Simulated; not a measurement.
GaSb (zinc blende, F-43m) under volume change, r²SCAN in a plane-wave PAW code, scaled uniformly.

| V (Å³/atom) | E − E(relaxed) (meV/atom) | P (GPa) | gap on the k-mesh (eV) |
|---|---|---|---|
| 26.220 | [?] | [?] | [?] |
| 27.085 | 19.6 | 3.84 | 0.83 |
| 27.949 | [?] | [?] | [?] |
| 28.814 | 0.0 | 0.01 | 0.42 |
| 29.678 | 4.1 | -1.47 | 0.19 |
| 30.542 | 15.4 | -2.64 | 0.00 |
| 31.407 | 32.6 | -3.69 | 0.00 |

Some entries are withheld; supply them.


- 26.220, E − E(relaxed) (meV/atom): 46.8
- 26.220, P (GPa): 6.31
- 26.220, gap on the k-mesh (eV): 0.91
- 27.949, E − E(relaxed) (meV/atom): 4.6
- 27.949, P (GPa): 1.76
- 27.949, gap on the k-mesh (eV): 0.65

What does a third-order Birch–Murnaghan fit give for V₀, B₀ and B′?

V₀ = 28.82 Å³/atom, B₀ = 52.9 GPa, B′ = 4.9.

The cell was relaxed with r²SCAN under the symmetry of its start; of distortions, only those at the zone centre were tested. Scalar-relativistic: spin–orbit coupling is off unless named, which matters more the heavier the elements.

Potentials: the later of the program's two PAW sets.
